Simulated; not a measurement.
In$_{2}$O$_{3}$ (bixbyite), relaxed with PBE (plane waves, PAW): a = b = c = 10.289 Å, α = β = γ = 90.00°.

| Item | Value |
|---|---|
| gap (eV) | 0.94 |
| ΔH_f (eV/atom) | -1.54 |
| K_Hill (GPa) | 143 |
| G_Hill (GPa) | 56.9 |
| electron conductivity mass (mₑ) | 0.16 |
| Θ_D (K) | 405 |

Problem. The same phase is relaxed and computed with PBEsol in the same code. What are the cell and these values now?

Solution. a = b = c = 10.162 Å, α = β = γ = 90.00°.

- gap (eV): 1.04
- ΔH_f (eV/atom): -1.61
- K_Hill (GPa): 159
- G_Hill (GPa): 60.0
- electron conductivity mass (mₑ): 0.17
- Θ_D (K): 414

All cells were relaxed under the symmetry of their starts (and spin orders); stability against distortions was not tested throughout. Spin–orbit coupling is left out wherever it is not named.

Potentials: the later of the program's two PAW sets.

The program is a plane-wave DFT code.

Formation energies count from the lowest solids of the elements computed at the same level, not from gases.
